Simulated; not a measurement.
## Formation energy of PaH₂ (fluorite structure)

Computed with an electronic-structure code (plane waves, PAW, 420 eV cutoff): PBE, scalar-relativistic, collinear spin, 12×12×12 k-mesh, Gaussian smearing of 0.05 eV; PAW files: the program's generated set soft_2.

The cell came from substitution into a structure type; whether the compound takes it is for experiment to say.

Symmetry: Fm-3m, No. 225, cubic system. Conventional cell: a = 5.288 Å, b = 5.288 Å, c = 5.288 Å, α = 90.00°, β = 90.00°, γ = 90.00°. Pa (site symmetry m-3m) has 8 H at 2.29 Å as nearest neighbours. H (site symmetry -43m) has 4 Pa at 2.29 Å as nearest neighbours. (Shells end 15 % past the nearest neighbour.)

The elements were computed in their standard states (gases as isolated molecules) with the same datasets, cutoff and functional (metals past bismuth relaxed, though not below 94.5 % of their measured volumes, the rest of the way estimated from pressure and bulk modulus). The compound's run is ferromagnetic, with site spin moments Pa 0.60 μB. Total energies depend on the potentials used, so only differences within one code and one set of settings carry meaning.

Energy of the relaxed cell (3 atoms, smearing extrapolated to zero): -13680.195 eV. Elements, in eV/atom: Pa -13647.811, H -15.872.

What is the formation energy?

[-13680.195 − (1 × -13647.811 + 2 × -15.872)] / 3 = -0.21 eV/atom, or -21 kJ per mole of atoms.

The value is for 0 K, without zero-point energy and without any correction for the binding of gas molecules. A negative value shows stability against the elements alone, not against other compounds or structures.

Scalar-relativistic only: spin–orbit splittings of the heavy atoms' levels are missing. The run wasn't fully tested for a lower electronic state. Site moments are of spin, integrated over atomic spheres. A displaced or strained copy of the relaxed cell lay 0.6 meV/atom lower, so on this mesh the structure isn't a minimum; in a metal a finer mesh can change so small a difference.

Run times: 9 of the runs behind this (inputs of 3 atoms) needed 4.5 to 21 s of wall time each (median 4.8 s), on 2 threads of Arm Neoverse V2. Launch command: `dft run input.yaml --threads 2 --pin off --max-ram 3072MiB --backend cpu --events-out ev --progress --plain --runs-dir out`. The hosts were shared, so the times are rough. The program was a development build.
